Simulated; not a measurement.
Li:
```xyz
8
Lattice="-3.4724 3.4724 3.4724 3.4724 -3.4724 3.4724 3.4724 3.4724 -3.4724" Properties=species:S:1:pos:R:3 pbc="T T T"
Li     1.7305    -1.7305     1.7419
Li     0.0057     3.4781    -0.0057
Li     1.7419     1.7305    -1.7305
Li     3.4667     3.4667     3.4667
Li     1.7305     1.7305     1.7305
Li     3.4781    -0.0057     0.0057
Li    -1.7305     1.7419     1.7305
Li    -0.0057     0.0057     3.4781
```

Relaxed with r²SCAN+D4. Special points in fractions of this cell's reciprocal vectors: Γ (0.000, 0.000, 0.000); H (0.500, -0.500, 0.500); N (0.000, 0.000, 0.500); P (0.250, 0.250, 0.250).

Problem. List the band energies nearest the Fermi level at these points for r²SCAN+D4 in a plane-wave PAW code.

Solution. In eV from the Fermi level; about four levels below and three above (degenerate sets whole), none deeper than 8.9 eV; points with the same levels are listed once.

```csv
k,below,above
Γ,-3.87,0.31 0.31 0.31 0.31 0.31 0.31
H,-1.25 -1.25 -1.25 -1.25 -1.25 -1.25,3.62 3.62 3.62 3.62 3.62 3.62
N,-0.03 -0.03 -0.02 -0.02,1.95 1.95 4.08 4.08
P,-1.93 -1.93 -1.93 -1.93,2.76 2.76 2.78 2.78 2.78 2.78
```

Space group I-43d (nearly bcc (W type)). The cell lies within 0.08 Å of space group Im-3m (bcc (W type)), so the lower symmetry may be a remainder of the relaxation. The cell was relaxed with r²SCAN+D4 under the symmetry of its start. The pairwise dispersion correction was not fitted to metals.

Potentials: the later of the program's two PAW sets.
